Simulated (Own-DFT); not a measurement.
# An alloy series: diamond-structure SiGe

These are calculations, not measurements. The program, named Own-DFT, is a retired in-house plane-wave density functional code that no person has reviewed. Each row is one single-point run on a periodic cell that was not relaxed, without spin or spin-orbit coupling.

Settings of every run: PBE; PseudoDojo norm-conserving scalar-relativistic files; cutoff 42 hartree; 5 x 5 x 5 k mesh centred on Gamma; Fermi-Dirac smearing of 0.1 eV.

Known limits, some of them of some rows only: forces on such cells failed a check on a denser k mesh; forces on such cells moved up to 12 meV/angstrom on a denser k mesh; forces on such cells passed a denser k mesh, each cell not checked; stress not checked against mesh or cutoff.

Each cell has 16 atoms, with Ge and Si placed at random on their shared sites; x is the share of Ge. Lattice constants follow the straight line between measured values of the end members, and atoms start on the ideal sites of that lattice. Every atom was also moved at random, by a Gaussian of width 0.03 Å on each axis. u is the rms move along one axis. dE is the free energy for each Ge or Si site above the straight-line part, a + b x, of the fit below.

| x | cell | u (Å) | volume (Å³/atom) | P (GPa) | dE (meV/site) |
|---|---|---|---|---|---|
| 0.125 | Ge2Si14 | 0.0278 | 20.340 | 2.24 | 5.3 |
| 0.125 | Ge2Si14 | 0.0329 | 20.340 | 2.28 | 7.7 |
| 0.125 | Ge2Si14 | 0.0337 | 20.340 | 2.38 | 19.0 |
| 0.125 | Ge2Si14 | 0.0327 | 20.340 | 2.35 | 14.2 |
| 0.250 | Ge4Si12 | 0.0280 | 20.659 | ? | ? |
| 0.500 | Ge8Si8 | 0.0322 | 21.306 | 2.70 | 18.4 |
| 0.500 | Ge8Si8 | 0.0231 | 21.306 | 2.72 | 20.4 |
| 0.500 | Ge8Si8 | 0.0323 | 21.306 | 2.78 | 27.9 |
| 0.500 | Ge8Si8 | 0.0311 | 21.306 | 2.91 | 29.1 |
| 0.750 | Ge12Si4 | 0.0328 | 21.966 | 3.32 | 15.5 |
| 0.750 | Ge12Si4 | 0.0276 | 21.966 | 3.23 | 14.7 |
| 0.750 | Ge12Si4 | 0.0288 | 21.966 | 3.26 | 15.6 |
| 0.750 | Ge12Si4 | 0.0314 | 21.966 | 3.26 | 17.0 |
| 0.875 | Ge14Si2 | 0.0325 | 22.302 | 3.67 | 15.2 |
| 0.875 | Ge14Si2 | 0.0276 | 22.302 | 3.57 | 6.0 |
| 0.875 | Ge14Si2 | 0.0291 | 22.302 | 3.64 | 13.8 |
| 0.875 | Ge14Si2 | 0.0245 | 22.302 | 3.55 | 4.6 |

## Worked fit

Fit E = a + b x + W x (1 - x) + k (u² - 0.03²) to the rows shown. It gives W = 92 ± 18 meV/site and k = 14 ± 6 eV/Å², with a scatter of 4.2 meV/site. Part of W is bond strain that relaxing the atoms would remove. The pressures follow P = 2.25 + 0.37 x + 1.34 x² GPa, with a scatter of 0.07.

## Withheld member

Question: what pressure and dE should the cell at x = 0.250 give?

The fits give 2.4 GPa and 16 meV/site. The calculation gave 2.33 GPa and 9.2 meV/site.
